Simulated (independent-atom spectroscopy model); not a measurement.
**Microprobe k-ratios of KCNO**

Material: KCNO, density 1.983 g/cm³ (from a DFT-relaxed cell). Simulated microprobe data: single-scattering Monte Carlo (8000 tracks, Dirac elastic cross sections, Joy-Luo stopping), k-ratios against notional pure-element standards, absorption on the way out, no fluorescence or Coster-Kronig feeding. H to Be give no line. Absorption of lines under 1 keV comes from tables that are poor there, so their k-ratios are uncertain by tens of per cent; lines near an edge of the matrix are ill-defined too.

Beam 10 keV at normal incidence, take-off angle 40°.

```
line  mass share (%)  k-ratio  k / mass fraction  escaping fraction  mean depth (nm)
K Kα            48.2    0.432               0.90               0.98              360
C Kα            14.8    0.131               0.88               0.52              500
N Kα            17.3   0.0346               0.20               0.14              490
O Kα            19.7   0.0579               0.29               0.23              490
```

Run: 0.44 s of CPU time on 1 thread of Intel(R) Xeon(R) Processor @ 2.60GHz (shared host), peak memory 0.87 GiB. The time includes the standards where they had not yet been cached.
